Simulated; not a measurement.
**BaSrYNbO6 — quadrupolar parameters**

The cell is a Materials Project structure (computed, not necessarily an observed phase), ions relaxed with PBE at fixed cell.

Space group P-1 (No. 2); a = 5.9783, b = 5.9835, c = 8.4577 Å, α = 90.24°, β = 90.21°, γ = 90.23°.

| site | Wyckoff | site symmetry | x | y | z |
| --- | --- | --- | --- | --- | --- |
| Ba | 2i | 1 | 0.9952 | 0.9854 | 0.7502 |
| Sr | 2i | 1 | 0.5009 | 0.4768 | 0.7491 |
| Y5 | 1d | -1 | 0.5000 | 0.0000 | 0.0000 |
| Y6 | 1g | -1 | 0.0000 | 0.5000 | 0.5000 |
| Nb7 | 1c | -1 | 0.0000 | 0.5000 | 0.0000 |
| Nb8 | 1f | -1 | 0.5000 | 0.0000 | 0.5000 |
| O9 | 2i | 1 | 0.2099 | 0.7611 | 0.0227 |
| O10 | 2i | 1 | 0.2987 | 0.2676 | 0.4603 |
| O13 | 2i | 1 | 0.2626 | 0.2937 | 0.0406 |
| O14 | 2i | 1 | 0.2368 | 0.7924 | 0.4817 |
| O17 | 2i | 1 | 0.4501 | 0.0360 | 0.7348 |
| O18 | 2i | 1 | 0.0665 | 0.4897 | 0.7653 |

One atom of each set is listed.

All values are calculated (DFT, r2SCAN, plane waves and PAW, scalar-relativistic, 500 eV cutoff, Γ-centred 4×4×3 k-points, Fermi–Dirac smearing 0.02 eV), not measured.

Conventions: |V_zz| ≥ |V_yy| ≥ |V_xx|, η = (V_xx − V_yy)/V_zz, C_Q = eQV_zz/h.

¹³⁷Ba: I = 3/2, Q = 236.0 mb; 87Sr: I = 9/2, Q = 305.0 mb; ⁹³Nb: I = 9/2, Q = -320.0 mb; O-17: I = 5/2, Q = -25.58 mb. Nuclear quadrupole moments: year-2017 set (Pyykkö).

Task: What field gradients does the calculation give at each kind of site?

Result: 

| site | atoms | first shell | V_xx, V_yy, V_zz (10²¹ V/m²) | η | C_Q (MHz) |
| --- | --- | --- | --- | --- | --- |
| Ba | 2 | 12 O at 2.74–3.49 Å | 0.18, 3.08, -3.26 | 0.89 | -18.6 |
| Sr | 2 | 4 O at 2.60–2.66 Å; also 7 O at 2.96–3.36 Å | 1.61, 3.95, -5.56 | 0.42 | -41.0 |
| Y5 | 1 | 6 O at 2.25–2.29 Å | 1.17, 1.53, -2.69 | 0.13 | – |
| Y6 | 1 | 6 O at 2.25–2.29 Å | 0.33, 2.14, -2.46 | 0.73 | – |
| Nb7 | 1 | 6 O at 2.01–2.03 Å | 0.81, 1.65, -2.46 | 0.34 | 19.0 |
| Nb8 | 1 | 6 O at 2.01–2.04 Å | 0.47, 2.24, -2.71 | 0.65 | 20.9 |
| O9 | 2 | 1 Nb at 2.01 Å, 1 Y at 2.25 Å, angle 164°; also 2 Ba at 2.74–2.96 Å, 1 Sr at 2.96 Å | -0.29, -0.61, 0.91 | 0.35 | -0.561 |
| O10 | 2 | 1 Nb at 2.04 Å, 1 Y at 2.29 Å; also 2 Sr at 2.63–2.99 Å, 1 Ba at 2.91 Å | 0.28, 0.30, -0.58 | 0.05 | 0.357 |
| O13 | 2 | 1 Nb at 2.03 Å, 1 Y at 2.29 Å, angle 158°; also 2 Sr at 2.64–3.06 Å, 1 Ba at 2.88 Å | 0.100, 0.45, -0.55 | 0.64 | 0.340 |
| O14 | 2 | 1 Nb at 2.01 Å, 1 Y at 2.25 Å, angle 165°; also 2 Ba at 2.75–2.93 Å, 2 Sr at 2.98–3.35 Å | -0.13, -0.68, 0.81 | 0.68 | -0.501 |
| O17 | 2 | 1 Nb at 2.02 Å, 1 Y at 2.27 Å, angle 160°; also 1 Sr at 2.66 Å, 2 Ba at 2.74–3.28 Å | -0.051, -0.48, 0.53 | 0.81 | -0.328 |
| O18 | 2 | 1 Nb at 2.03 Å, 1 Y at 2.28 Å; also 1 Sr at 2.60 Å, 2 Ba at 3.00–3.05 Å | 0.18, 0.35, -0.54 | 0.31 | 0.333 |

Y has no stable isotope with a ground-state quadrupole moment in the table, so no C_Q is given.

At this cell the principal stresses reach 5 GPa in size with r2SCAN, which can matter for small gradients. Without spin–orbit coupling (the program notes it for Ba, Nb, Sr and Y) the gradients can shift by some per cent, and by up to a factor of two, as the program warns.

Hardware: 2 threads of Arm Neoverse V2 (aarch64; 8 cores open to the job, memory cap 5.0 GiB, no GPU), a shared host with a load of 0.6 a core. Wall time 68 s, CPU time 2.2 min, peak memory 1.7 GiB.
